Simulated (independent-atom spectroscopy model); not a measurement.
Calculated for a thin film: kinematic factor at the mean atomic weight, Rutherford cross section in the laboratory frame with L'Ecuyer screening, area = atoms × cross section. Energy loss, isotope splitting and nuclear resonances are left out, resolution is ideal, and atoms about as light as the ion give no peak. Conditions: 2 MeV ⁷Li ions, scattering angle 170°.

**Question.** Which composition gives this spectrum?

```
energy (keV)  relative intensity
         309                 5.5
         973                11.0
        1378                34.6
        1633               100.0
```

In this model the signal per atom, relative to the largest, is 0.0137 for the peak at 309, 0.110 for the peak at 973, 0.346 for the peak at 1378, 1.00 for the peak at 1633.

A. K₂Ba₃As₃O₅
B. KBaAsO₄
C. K₂Ba₃AsO₈
D. K₂Ba₂AsO₅

**Answer.** B. Assignments: 309 O, 973 K, 1378 As, 1633 Ba. Intensity over signal per atom gives O 5.5/0.0137 ≈ 400, K 11.0/0.110 ≈ 100, As 34.6/0.346 ≈ 100, Ba 100.0/1.00 ≈ 100, in the ratio 4 : 1 : 1 : 1.
